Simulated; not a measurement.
A run. Input:

Input:
```yaml
crystal:
  lattice:
    - [3.82046, 0.0, 0.0]
    - [0.0, 3.82046, 0.0]
    - [0.0, 0.0, 3.82046]
  atoms:
    - { symbol: Sr, position: [0.0, 0.0, 0.0], spin: 0.0 }
    - { symbol: V, position: [0.5, 0.5, 0.5], spin: 2.0 }
    - { symbol: O, position: [0.0, 0.5, 0.5], spin: 0.0 }
    - { symbol: O, position: [0.5, 0.5, 0.0], spin: 0.0 }
    - { symbol: O, position: [0.5, 0.0, 0.5], spin: 0.0 }
kpoints:
  mp_grid: { grid: [6, 6, 6] }
basis: { xc_grid: 2 }
hamiltonian:
  xc: pbe
  pseudopotentials: { kind: paw }
magnetization: { spin_polarized: true }
scf:
  occupations: { method: gaussian, width: 0.05 }
relax:
  f_tol: 0.02
  max_steps: 150
  cell: {}
output: { eigenvalues: true, populations: true }
```

Output (shortened):

```
Pseudopotential: Sr, paw, valence charge 10
Pseudopotential: V, paw, valence charge 13
Pseudopotential: O, paw, valence charge 6
Functional definition: PBE
Crystal: 5 atoms, lattice volume = 55.763 Å³
Basis set: ecut = 420 eV, 1045 PW (Γ), exchange–correlation on 54×54×54 points (8 copies of the dense FFT grid, shifted against one another)
Bands: 27, of which v1, the nominal top of the filled ones, is band 21 counted from 1 (20 counted from 0)
Symmetry: 48 space group operations
Space group: Pm-3m (ITA 221), of the structure as read, at distance tolerance 3.8e-5 Å
k-points: 20 of 216
Starting moments: Σ|m| = 2 μB on 1 of 5 sites
Mixer restart at iter 1: flushing history
spin=Collinear: Kerker preconditioning applied to the charge; magnetization (m = ρ↑ − ρ↓) channel mixes plain (no charge-response kernel on spin).
Mixer restart at iter 4: flushing history
SCF 1 converged in 13 iterations: F = -8165.215312 eV  dr2 = 2.00e-9
relax step   1: F+E_penalty+E_count = -8165.21531216 eV  Δ(F+E_penalty+E_count) = +0.000e0 eV  max|allowed force component| = 0.0 eV/Å  Δτ_max = 0.0000 Å  P = +6.015 GPa  Ω = 55.763 Å³  (13 SCF iters, dr2 threshold 1.00e-7 eV, accepted)
Crystal: 5 atoms, lattice volume = 57.137 Å³
Basis set: ecut = 420 eV, 1141 PW (Γ), exchange–correlation on 54×54×54 points (8 copies of the dense FFT grid, shifted against one another)
Starting moments: Σ|m| = 2 μB on 1 of 5 sites; this step starts from the density that it was given
spin=Collinear: Kerker preconditioning applied to the charge; magnetization (m = ρ↑ − ρ↓) channel mixes plain (no charge-response kernel on spin).
SCF 2 converged in 9 iterations: F = -8165.239555 eV  dr2 = 8.36e-8
relax step   2: F+E_penalty+E_count = -8165.23955504 eV  Δ(F+E_penalty+E_count) = -2.424e-2 eV  max|allowed force component| = 0.0 eV/Å  Δτ_max = 0.0000 Å  P = +1.046 GPa  Ω = 57.137 Å³  energy of the carried Pulay correction = -5.599e-3 eV  (9 SCF iters, dr2 …
Crystal: 5 atoms, lattice volume = 57.434 Å³
spin=Collinear: Kerker preconditioning applied to the charge; magnetization (m = ρ↑ − ρ↓) channel mixes plain (no charge-response kernel on spin).
SCF 3 converged in 7 iterations: F = -8165.239370 eV  dr2 = 3.15e-8
relax step   3: F+E_penalty+E_count = -8165.23936987 eV  Δ(F+E_penalty+E_count) = +1.852e-4 eV  max|allowed force component| = 0.0 eV/Å  Δτ_max = 0.0000 Å  P = +0.045 GPa  Ω = 57.434 Å³  energy of the carried Pulay correction = -6.796e-3 eV  (7 SCF iters, dr2 …
Crystal: 5 atoms, lattice volume = 57.434 Å³
spin=Collinear: Kerker preconditioning applied to the charge; magnetization (m = ρ↑ − ρ↓) channel mixes plain (no charge-response kernel on spin).
SCF 4 converged in 10 iterations: F = -8165.247568 eV  dr2 = 3.95e-13
relax step   4: F+E_penalty+E_count = -8165.24756803 eV  Δ(F+E_penalty+E_count) = -8.198e-3 eV  max|allowed force component| = 0.0 eV/Å  Δτ_max = 0.0000 Å  P = +0.289 GPa  Ω = 57.434 Å³  stress off target by 2.89e-1 GPa  SCF on the basis re-selected at this …
Crystal: 5 atoms, lattice volume = 57.521 Å³
spin=Collinear: Kerker preconditioning applied to the charge; magnetization (m = ρ↑ − ρ↓) channel mixes plain (no charge-response kernel on spin).
SCF 5 converged in 7 iterations: F = -8165.247303 eV  dr2 = 6.52e-9
relax step   5: F+E_penalty+E_count = -8165.24730268 eV  Δ(F+E_penalty+E_count) = +2.653e-4 eV  max|allowed force component| = 0.0 eV/Å  Δτ_max = 0.0000 Å  P = +0.012 GPa  Ω = 57.521 Å³  energy of the carried Pulay correction = -3.466e-4 eV  (7 SCF iters, dr2 …
Crystal: 5 atoms, lattice volume = 57.521 Å³
spin=Collinear: Kerker preconditioning applied to the charge; magnetization (m = ρ↑ − ρ↓) channel mixes plain (no charge-response kernel on spin).
SCF 6 converged in 8 iterations: F = -8165.247550 eV  dr2 = 4.13e-12
relax step   6: F+E_penalty+E_count = -8165.24755014 eV  Δ(F+E_penalty+E_count) = -2.475e-4 eV  max|allowed force component| = 0.0 eV/Å  Δτ_max = 0.0000 Å  P = +0.016 GPa  Ω = 57.521 Å³  stress off target by 1.65e-2 GPa  SCF on the basis re-selected at this …
the relaxation's final electronic state is not compared with the one that a single-point calculation of its input finds at the relaxed geometry …
SCF converged after 8 iterations
Magnetization: 0.5000 μB (20.7500 up, 20.2500 down)
Absolute magnetization: 0.5359 μB (∫|ρ↑−ρ↓|, with the PAW one-centre terms)
Spin contamination: 0.0038 ħ² per cell (⟨S²⟩ above its minimum at these occupations)
Per-site moments (μB) at R_I (Å): [(0.0007755399633443718, 1.125946912401211), (0.3869270730737947, 0.796164697014952), (-0.0050943050300064985, 0.796164697014952), (-0.005094305030006138, 0.796164697014952), (-0.005094305030006393, 0.796164697014952)]
Free energy (F): -8165.247550 eV
Harris-Foulkes:  -8165.247550 eV  (|F-HF|=5.46e-12)
Internal energy: -8165.244460 eV  (E = F + TS)
E sigma→0 (E₀):  -8165.246005 eV
Entropy (-TS):   -0.003090 eV (-0.618 meV/atom)
Fermi energy:    12.243570 eV
--- Per-component energies (eV) ---
  E_band       = -229.272109
  E_kinetic    = 1109.457835
  E_local      = -2660.359350  (includes V_loc(G=0)·N_el)
  E_nonlocal   = 295.265338
  E_hartree    = 989.847066
  E_xc         = -527.918491
  E_vxc        = -613.681781  (∫ρ·V_xc dr)
  E_paw        = -4278.025920  (= ΣΔE_a)
  E_vpaw       = -339.655996  (= ΣTr[D̂ρ^β])
  E_aug_tail   = 0.007660  (compensation charges beyond the density's cutoff)
  E_ewald      = -3093.518599
  E_smearing   = -0.003090  (= −TS)
  E_closure    =  0.000000  (closes the sum)
  Σ components = -8165.247550   (vs F -8165.247550, Δ=0.00e0)
--- Forces (eV/Å), atoms counted from 1 ---
  atom   1  Sr     0.00000000     0.00000000     0.00000000
  atom   2  V      0.00000000     0.00000000     0.00000000
  atom   3  O      0.00000000     0.00000000     0.00000000
  atom   4  O      0.00000000     0.00000000     0.00000000
  atom   5  O      0.00000000     0.00000000     0.00000000
  max |Σ_I F_I| component: 0.0 eV/Å
--- Stress (GPa, compression-positive) ---
        0.016466       0.000000       0.000000
        0.000000       0.016466       0.000000
        0.000000       0.000000       0.016466
  P = ⅓ Tr σ = 0.0165 GPa (0.165 kbar)
--- Band table (eV; the first three rows and the last of 40) ---
  k-point 0 ↑: bands = ["-53.8129", "-27.6348", "-27.6348", "-27.6348", "-22.2348", "-7.4025", "-6.2354", "-6.2354", "-4.2406", "-4.2406", "-4.2406", "7.1162", "7.1162", "7.1162", "9.0675", "9.0675", "9.0675", "9.8901", "9.8901", "9.8901", "11.0743", …
  k-point 1 ↑: bands = ["-53.8128", "-27.6426", "-27.6344", "-27.6344", "-22.2273", "-7.4103", "-6.2676", "-6.2248", "-4.2260", "-4.2260", "-4.0661", "6.7401", "7.1034", "7.1034", "8.6419", "8.6419", "8.8345", "9.1112", "9.6965", "9.6965", "11.1004", …
  k-point 2 ↑: bands = ["-53.8126", "-27.6582", "-27.6336", "-27.6336", "-22.2124", "-7.4998", "-6.2034", "-6.1872", "-4.1964", "-4.1964", "-3.7751", "5.9863", "7.0944", "7.0944", "7.9954", "7.9954", "8.1177", "8.4259", "9.5197", "9.5197", "11.1538", …
  k-point 19 ↓: bands = ["-53.3012", "-27.1635", "-27.1635", "-27.1635", "-22.1613", "-6.0579", "-6.0579", "-6.0579", "-4.5373", "-4.5373", "-4.5373", "5.1711", "5.8984", "5.8984", "6.4913", "6.4913", "6.4913", "10.2623", "10.2623", "10.2623", "14.0424", …
--- Relaxed structure (4 steps of the walk, 4 accepted, 2 SCFs on fresh bases) ---
  F+E_penalty+E_count = -8165.24755014 eV   max|allowed force component| = 0.0 eV/Å   (the final SCF, on the basis selected at the relaxed cell)
  cell:  # Å, volume = 57.5211 Å³
    - [3.8601924703755244, 0.0, 0.0]
    - [0.0, 3.8601924703755244, 0.0]
    - [0.0, 0.0, 3.8601924703755244]
  atoms:
    - { symbol: Sr, position: [0.0, 0.0, 0.0] }
    - { symbol: V, position: [0.5, 0.5, 0.5] }
    - { symbol: O, position: [0.0, 0.5, 0.5] }
    - { symbol: O, position: [0.5, 0.5, 0.0] }
    - { symbol: O, position: [0.5, 0.0, 0.5] }
--- Löwdin populations: 5 sites ---
  site symbol       q [e]    m [muB]
     0     Sr      8.2552     0.0005
     1      V     11.8269     0.5179
     2      O      6.8664    -0.0081
     3      O      6.8664    -0.0081
     4      O      6.8664    -0.0081
  spilling = 0.007775 (of n_electrons = 41.000000)
```

Cost: roughly 27 core-seconds on shared cores.

The cell was relaxed with PBE under the symmetry of its start. The run began spin-polarised and ended ferromagnetic, with 0.5 μB per cell, mostly on V. No other magnetic state was tried, and so small a moment in a metal can depend on the k-mesh and smearing; real SrVO₃ is a paramagnetic metal. No Hubbard U is applied. Spin–orbit coupling is left out wherever it is not named.

Potentials: the later of the program's two PAW sets.

The program is a plane-wave DFT code.
